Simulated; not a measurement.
Q: Ga in space group Cmcm (No. 63; Ga on 8g) is relaxed with DFT-PBEsol with PAW potentials. What lattice parameters of the conventional cell result?

A: a = 7.654 Å, b = 4.570 Å, c = 4.545 Å.

Q: Give the free coordinates with the occupied sites.

A: In one choice of origin and axes:

| atom | site | symmetry | x | y | z |
|---|---|---|---|---|---|
| Ga | 8g | ..m | 0.1621 | 0.1725 | 0.2500 |

The workflow started from a Materials Project entry (that database holds measured and hypothetical structures alike); the Crystallography Open Database files this formula in space group No. 63, but the cells were not matched. It is not the phase usual at ambient conditions (space group No. 64). Symmetry was held in the PBEsol relaxation; of distortions, only those at the zone centre were tested. Axis ratios of metals converge slowly with the k-mesh, so a and c are less sure than the volume.

Potentials: the earlier of the program's two PAW sets. The files were generated under PBE; for other functionals the program regenerates the frozen cores, and for LDA and PBEsol the local potential too.
